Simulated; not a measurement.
YOF in space group P4/nmm (No. 129; Y on 2c, O on 2b, F on 2a), PBE (plane waves, PAW). The conduction-band minimum lies at Γ, with 1 equivalent valley. Second derivatives d²E/dk² of the lowest band at one valley (eV·Å²), along Cartesian directions:

```tsv
direction	d²E/dk²
[100]	16.08
[010]	16.08
[001]	11.66
[110]	16.08
[101]	13.87
[011]	13.87
```

**Question.** Find the principal effective masses, the density-of-states mass and the conductivity mass.

**Answer.** Off-diagonal terms follow from H_xy = H[110] − (H_xx + H_yy)/2, and m*/mₑ = 7.620 eV·Å² over each eigenvalue: 0.47, 0.47, 0.65. One valley's DOS mass (m₁m₂m₃)^(1/3) = 0.53, conductivity mass 3/(Σ 1/mᵢ) = 0.52 mₑ.

**Question.** What effective density of states Nc follows at 300 K for parabolic valleys?

**Answer.** Nc = 2.509e19 × 1 × (0.53)^(3/2) ≈ 9.7e18 cm⁻³.

The first step of the workflow began from a Materials Project structure, measured or hypothetical; the Crystallography Open Database copy checked does not list it. COD files the formula under space group No. 166, so this cell is another polymorph or a model. Whether it is the stable phase at ambient conditions was not checked. Symmetry was held in the PBE relaxation; whether a distortion lowers the energy is not shown. The run is not spin-polarised. Spin–orbit coupling is left out wherever it is not named.

Potentials: the later of the program's two PAW sets.

Edges and masses are those of Kohn–Sham bands, whose gap is no quasiparticle gap.
